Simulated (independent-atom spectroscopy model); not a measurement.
X-ray reflectivity of B₄C / GaAs

Calculated: specular X-ray reflectivity by Parratt recursion with Névot-Croce roughness and Henke factors; no beam divergence or background; θ is the grazing angle of incidence, not 2θ. Photon energy 10000 eV; layers from the top.

```
layer  density (g/cm³)  thickness (nm)  roughness of its top (nm)
  B₄C             2.28            1.97                       0.41
 GaAs             5.32       substrate                       0.36
```

| θ (°) | log₁₀ R |
| --- | --- |
| 0.1 | -0.01 |
| 0.15 | -0.01 |
| 0.2 | -0.02 |
| 0.25 | -0.40 |
| 0.3 | -1.23 |
| 0.35 | -1.69 |
| 0.4 | -2.06 |
| 0.45 | -2.39 |
| 0.5 | -2.69 |
| 0.55 | -2.97 |
| 0.6 | -3.26 |
| 0.65 | -3.55 |
| 0.7 | -3.86 |
| 0.75 | -4.20 |
| 0.8 | -4.60 |
| 0.85 | -5.10 |
| 0.9 | -5.77 |
| 0.95 | -5.98 |
| 1 | -5.53 |
| 1.05 | -5.24 |
| 1.1 | -5.07 |
| 1.15 | -4.96 |
| 1.2 | -4.90 |
| 1.25 | -4.87 |
| 1.3 | -4.85 |
| 1.35 | -4.86 |
| 1.4 | -4.87 |
| 1.45 | -4.90 |
| 1.5 | -4.94 |
| 1.55 | -4.98 |
| 1.6 | -5.03 |
| 1.65 | -5.09 |
| 1.7 | -5.16 |
| 1.75 | -5.23 |
| 1.8 | -5.31 |
| 1.85 | -5.40 |
| 1.9 | -5.49 |
| 1.95 | -5.58 |
| 2 | -5.69 |
| 2.05 | -5.80 |
| 2.1 | -5.92 |
| 2.15 | -6.04 |
| 2.2 | -6.18 |
| 2.25 | -6.32 |
| 2.3 | -6.47 |
| 2.35 | -6.64 |
| 2.4 | -6.82 |
| 2.45 | -7.01 |
| 2.5 | -7.22 |
| 2.55 | -7.45 |
| 2.6 | -7.69 |
| 2.65 | -7.90 |
| 2.7 | -8.06 |
| 2.75 | -8.11 |
| 2.8 | -8.08 |
| 2.85 | -8.02 |
| 2.9 | -7.96 |
| 2.95 | -7.92 |
| 3 | -7.89 |
| 3.05 | -7.88 |

The reflectivity stays below one half from 0.25° on. Away from its ends the grid shows 2 minima deeper than 0.02 in log₁₀ R, and log₁₀ R is -7.9 at 3.05°.
